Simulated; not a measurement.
A starting guess for ZnSe:

```xyz
2
Lattice="0.0000 2.8678 2.8678 2.8678 0.0000 2.8678 2.8678 2.8678 0.0000" Properties=species:S:1:pos:R:3 pbc="T T T"
Se     4.3017     4.3017     4.3017
Zn     0.0000     0.0000     0.0000
```

**Question.** What pressure does plane-wave PAW PBEsol find here?

**Answer.** -3.1 GPa.

**Question.** Cell and atoms are relaxed under the start's symmetry. What changes?

**Answer.** The volume shrinks by 5.2 % and the energy changes by -13 meV/atom; space group F-43m. Structure at the end of this first relaxation, on a coarse k-mesh:
```xyz
2
Lattice="0.0000 2.8169 2.8169 2.8169 0.0000 2.8169 2.8169 2.8169 0.0000" Properties=species:S:1:pos:R:3 pbc="T T T"
Se     4.2253     4.2253     4.2253
Zn     0.0000     0.0000     0.0000
```

Symmetry was held in the PBEsol relaxation.

Potentials: the later of the program's two PAW sets.
